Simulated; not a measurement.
According to the unnamed program at the r²SCAN level (PAW), Si2Mo in the hexagonal phase (P6_222; Si on 6j, Mo on 3d) relaxes to a = 4.584 Å, c = 6.576 Å. Its formation energy from the elements is -0.44 eV/atom, with no fitted shifts.

It is gapped at this level: 0.16 eV (indirect). The valence maximum lies at L and the conduction minimum at M (3 equivalent valleys). HSE06 on the same cell gives 0.54 eV. Gap from r²SCAN with spin–orbit coupling: 0.15 eV. The electron mass is 0.33, 0.45, 0.45 mₑ (principal values). The hole mass is 0.43, 0.46, 0.55 mₑ (principal values).

The bulk modulus is 221 GPa. Bader charges are Si -0.09, Mo +0.19 e.

The first step of the workflow began from a Materials Project structure, measured or hypothetical; the Crystallography Open Database copy checked does not list it. It is not the phase usual at ambient conditions (space group No. 139). The r²SCAN relaxation kept the symmetry of its start; its stability against distortions is not shown here. The run is not spin-polarised. The references are the lowest solids computed at this level, not always the standard phases. Scalar-relativistic: spin–orbit coupling is off unless named, which matters more the heavier the elements.

Potentials: the later of the program's two PAW sets.
